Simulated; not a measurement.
A starting guess for TiB2:

```
CELL_PARAMETERS angstrom
     -1.41950     1.41950     3.47429
      1.41950    -1.41950     3.47429
      1.41950     1.41950    -3.47429
ATOMIC_POSITIONS crystal
  Ti 0.00000 0.00000 0.00000
  B  0.33530 0.33530 0.00000
  B  0.66470 0.66470 0.00000
```

**Question.** What pressure and largest force component does DFT-PBEsol with PAW potentials find here?

**Answer.** 7.6 GPa and 1.01 eV/Å.

**Question.** Cell and atoms are relaxed under the start's symmetry. What changes?

**Answer.** The volume grows by 6.6 % and the energy changes by -697 meV/atom; space group I4/mmm. Structure at the end of this first relaxation, on a 12×12×12 k-mesh:
```
CELL_PARAMETERS angstrom
     -1.58195     1.58195     2.98190
      1.58195    -1.58195     2.98190
      1.58195     1.58195    -2.98190
ATOMIC_POSITIONS crystal
  Ti 0.00000 0.00000 0.00000
  B  0.36797 0.36797 0.00000
  B  0.63203 0.63203 0.00000
```

A made-up cell: these elements were put on the sites of a structure type; neither database checked (COD, Materials Project) lists it. It is not the phase usual at ambient conditions (space group No. 191). The cell was relaxed with PBEsol under the symmetry of its start; its stability against distortions is not shown here. The run is not spin-polarised.

Potentials: the earlier of the program's two PAW sets. The files were generated under PBE; for other functionals the program regenerates the frozen cores, and for LDA and PBEsol the local potential too.
